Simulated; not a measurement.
**Formation energy of CsCl-type PaBi**

Computed with an electronic-structure code (plane waves, PAW, 420 eV cutoff): PBEsol, scalar-relativistic, collinear spin, 8×8×8 k-mesh, Gaussian smearing of 0.05 eV; PAW files: the program's generated set soft_2.

This is a trial structure: such lanthanide and actinide compounds mostly take the rock-salt structure.

Symmetry: Pm-3m, No. 221, cubic system. Conventional cell: a = 3.746 Å, b = 3.746 Å, c = 3.746 Å, α = 90.00°, β = 90.00°, γ = 90.00°. Pa (site symmetry m-3m) has 8 Bi at 3.24 Å as nearest neighbours. Bi (site symmetry m-3m) has 8 Pa at 3.24 Å as nearest neighbours. (Neighbours are counted to 15 % beyond the shortest distance.)

The elements were computed in their standard states with the same datasets, cutoff and functional (metals past bismuth relaxed, though not below 94.5 % of their measured volumes, the rest of the way estimated from pressure and bulk modulus). Absolute energies hang on the potentials; compare differences alone.

Energy of the relaxed cell (2 atoms, smearing extrapolated to zero): -25709.151 eV. Elements, in eV/atom: Pa -13466.883, Bi -12242.001.

What is the formation energy?

[-25709.151 − (1 × -13466.883 + 1 × -12242.001)] / 2 = -0.13 eV/atom, or -13 kJ per mole of atoms.

The value is for 0 K, without zero-point energy. A negative value shows stability against the elements alone, not against other compounds or structures.

For elements this heavy, spin–orbit coupling would shift levels and gaps; it isn't included here. The starting moments died out; a magnetic state reached from other starts isn't excluded.

Run times: 5 of the runs behind this (inputs of 2 atoms) took 2.5 to 3.2 s of wall time each (median 2.8 s), on 4 threads (processor not recorded). The program was a development build.
